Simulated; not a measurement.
The relaxed structure here is a generated cell of Be: the first start was made by placing the elements on the sites of a structure type, and the end was not matched to a known phase here, so it may be hypothetical. Known forms of Be include space group No. 194.

A relaxed structure of Be. Method: PBE (plane waves to 420 eV, PAW, scalar-relativistic).

```xyz
1
Lattice="-1.2500 1.2500 1.2500 1.2500 -1.2500 1.2500 1.2500 1.2500 -1.2500" Properties=species:S:1:pos:R:3 pbc="T T T"
Be     0.0000     0.0000     0.0000
```

### Question
Determine the symmetry and give the standard cell with its independent sites.

### Answer
Space group Im-3m (No. 229); a = b = c = 2.5000 Å, α = β = γ = 90.00°

```json
[
 {"atom": "Be", "site": "2a", "symmetry": "m-3m", "x": "0.0000", "y": "0.0000", "z": "0.0000"}
]
```

This is the bcc (W type).

### Question
Give the shortest distances between elements (the closest pairs, up to four, under 3.6 Å).

### Answer
Be–Be 2.17 Å.

```yaml
volume_per_atom: 7.81 Å³
density: 1.92 g/cm³
```

No spin polarisation in the result.

The run could not lose the symmetry of its start, so the end can be a saddle point.
